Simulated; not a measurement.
Question: Name crystals whose computed values (DFT-r²SCAN with PAW potentials) fall in these windows: Θ_D (K) 420 to 590; B₀ by P(V) fit (GPa) 190 to 260.

Answer: 

```
crystal                                         Θ_D (K)  B₀ by P(V) fit (GPa)
----------------------------------------------  -------  --------------------
SiMo2C, P6_3/mmc (Si on 2d, Mo on 4f, C on 2a)      504                   231
AlNi3, Cu3Au type                                   538                   202
CeO2, fluorite                                      466                   191
AlOs, CsCl type                                     441                   254
HfC, rock salt                                      555                   244
```
Others may fit too.

The 4f shell is in the valence, and the state reached may lie above the lowest one. Spin orders computed, not proven ground states: AlNi3, Cu3Au type ferromagnetic. Typed or built starts, not in the databases checked: SiMo2C, P6_3/mmc (Si on 2d, Mo on 4f, C on 2a). Standing as an ambient phase not checked: AlOs, CsCl type. Began spin-polarised and lost the moments: CeO2, fluorite. Perhaps ordered models of mixed-site phases: AlOs, CsCl type. All cells were relaxed under the symmetry of their starts (and spin orders); stability against distortions was not tested throughout. Rows with no word on spin ran without spin polarisation. No Hubbard U is applied. Spin–orbit coupling is left out wherever it is not named.

Potentials: the later of the program's two PAW sets.
